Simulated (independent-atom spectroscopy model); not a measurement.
# SrSi₃Au: neutron scattering length density

Material: SrSi₃Au, density 6.31 g/cm³ (from a DFT-relaxed cell). Computed from tabulated neutron scattering lengths and cross sections; absorption goes as the wavelength, and magnetic scattering is left out.

Wavelength 2.5 Å.

| Item | Value |
| --- | --- |
| Scattering length density | 2.82 × 10⁻⁶ Å⁻² |
| Critical q | 0.0119 Å⁻¹ |
| Absorption coefficient | 1.44 cm⁻¹ |
| Incoherent coefficient | 0.00517 cm⁻¹ |
| N × coherent cross section (no crystal structure) | 0.206 cm⁻¹ |
| 1/e length, absorption and incoherent | 6.93 mm |
| X-ray scattering length density at Cu Kα (rₑNΣf₁, Henke) | 45.1 × 10⁻⁶ Å⁻² |
